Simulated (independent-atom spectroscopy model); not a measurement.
Microprobe k-ratios of K₂ZrF₆

Material: K₂ZrF₆, density 3.639 g/cm³ (from a DFT-relaxed cell). Simulated microprobe data: single-scattering Monte Carlo (8000 tracks, Dirac elastic cross sections, Joy-Luo stopping), k-ratios against notional pure-element standards, absorption on the way out, no fluorescence or Coster-Kronig feeding. H to Be give no line. Absorption of lines under 1 keV comes from tables that are poor there, so their k-ratios are uncertain by tens of per cent; lines near an edge of the matrix are ill-defined too.

Input settings:

```yaml
task: "epma"
elements: ["K", "Zr", "F"]
counts: [2, 1, 6]
density: 3.639   # g/cm^3
beam_energy: 15.0   # keV
take_off_angle: 40   # deg
```

Beam 15 keV at normal incidence, take-off angle 40°.

```tsv
line	mass share (%)	k-ratio	k / mass fraction	escaping fraction	mean depth (nm)
K Kα	27.6	0.254	0.92	0.87	450
Zr Lα	32.2	0.279	0.87	0.82	480
F Kα	40.2	0.157	0.39	0.27	530
```

Run: 0.77 s of CPU time on 1 thread of Intel(R) Xeon(R) Processor @ 2.60GHz (shared host), peak memory 0.87 GiB. The time includes the standards where they had not yet been cached.
